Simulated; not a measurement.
Starting cell, SnS$_{2}$ (CdI2 type):

```
SnS2
1.0
    7.33890     0.00000     0.00000
   -1.83473     3.17784     0.00000
    0.00000     0.00000     5.80763
Sn S
2 4
Cartesian
  0.00000   0.00000   0.00000
  3.66945   0.00000   0.00000
  0.00000   2.11856   1.47832
  3.66945   2.11856   1.47832
  1.83473   1.05928   4.32931
  5.50418   1.05928   4.32931
```

In each cell atom 1 (Sn, nearest neighbour S at 2.583 Å; its periodic images, 3.7 Å or more away, move with it) moves by s·(0.000, 0.000, 1.000) (along Cartesian z), the rest being held.

All values below come from PBE-D3(BJ) (plane waves to 420 eV, PAW, scalar-relativistic). k mesh 4×8×5 (Γ-centred), Fermi-Dirac smearing 0.05 eV. Energies are smeared free energies. SnS2 was relaxed with its symmetry unable to fall. The PAW data are the program's earlier set. ΔE is measured from the undisplaced structure.

```tsv
s (Å)	ΔE (meV/cell)
-0.260	401
-0.208	258
-0.156	146
-0.104	65
-0.052	16
0.000	0
0.052	16
0.104	65
0.156	146
0.208	258
0.260	401
```

Task: What force constant k = d²E/ds² at s = 0 does the table give?

Result: 12 eV/Å². It is the second difference of the nearest points, corrected with the next pair.

Task: With k = 12.06 eV/Å² from the forces, is the well harmonic out to s = 0.260 Å?

Result: ½ks² = 407 meV/cell against the computed 401 meV/cell, so the well is close to harmonic there.

(For displaced atoms, the force is minus the slope of the energy, and its curvature is a force constant, which sets phonon frequencies.)
